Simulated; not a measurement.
According to the unnamed program at the r²SCAN level (PAW), HfO$_{2}$ in the tetragonal phase (P4_2/nmc; Hf on 2a, O on 4d) relaxes to a = 3.577 Å, c = 5.203 Å. Its formation energy from the elements is -360 kJ/mol of atoms, with no fitted shifts.

It is gapped at this level: 5.27 eV (indirect). The valence maximum lies at Z and the conduction minimum at Γ. HSE06 on the same cell gives 6.37 eV. Gap from r²SCAN with spin–orbit coupling: 5.27 eV. Electrons at the band edge weigh 0.89, 0.89, 1.0 mₑ (principal values).

An equation-of-state fit gives a bulk modulus of 191 GPa. Bader charges are Hf +2.74, O -1.37 e.

This is a known high-temperature phase of the composition, computed here at zero pressure and temperature. The r²SCAN relaxation kept the symmetry of its start; its stability against distortions is not shown here. The run is not spin-polarised. The references are the lowest solids computed at this level, not always the standard phases (solids in place of the gases). Scalar-relativistic: spin–orbit coupling is off unless named, which matters more the heavier the elements.

Potentials: the later of the program's two PAW sets.
